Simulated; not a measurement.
How far is this TaCo from the hull?

Method: DFT PBE, scalar-relativistic, plane waves, PAW. Settings: cutoff 420 eV, Γ-centred meshes spaced at most about 0.3 Å⁻¹, and about 0.25 Å⁻¹ or finer for metals (2π included), Gaussian smearing. No spin polarisation.

Formation energies are uncorrected and refer to the elements' standard structures at the same level.

These are static total energies at zero pressure. Spin–orbit coupling, which can matter for Ta, is left out.

The competitors are the elements and 5 reference phases of this chemical system (from databases or known types: Ta2Co, Ta7Co6, TaCo, TaCo2, TaCo3), relaxed at the same level; other known phases may be missing.

The candidate was reached from: CdTe type (P6_3mc), changed on relaxing.

```
Ta Co
1.0
     4.18019    0.00000    0.00000
    -2.09010    3.62015    0.00000
     0.00000    0.00000    4.85982
Ta Co
2 2
Direct
  0.33333 0.66667 0.75000
  0.66667 0.33333 0.25000
  0.33333 0.66667 0.25000
  0.66667 0.33333 0.75000
```

**Question.** Where does it stand against these competitors?

**Answer.** Not stable. Its formation energy is 0.652 eV/atom. The lowest competing mixture at this composition is this:

| phase | space group | source | share of atoms | ΔE_f (eV/atom) |
| --- | --- | --- | --- | --- |
| Ta7Co6 | R-3m (No. 166) | Materials Project | 0.8667 | -0.265 |
| TaCo3 | R-3m (No. 166) | Materials Project | 0.1333 | -0.241 |

The mixture lies at -0.262 eV/atom, and the candidate lies 0.91 eV/atom above it. The candidate matches no cell in the subsets of the Crystallography Open Database and the Materials Project at hand. The margin is far too high for a likely synthesis. Shaken at random and relaxed again it fell by 0.90 eV/atom, so it probably isn't a firm minimum.
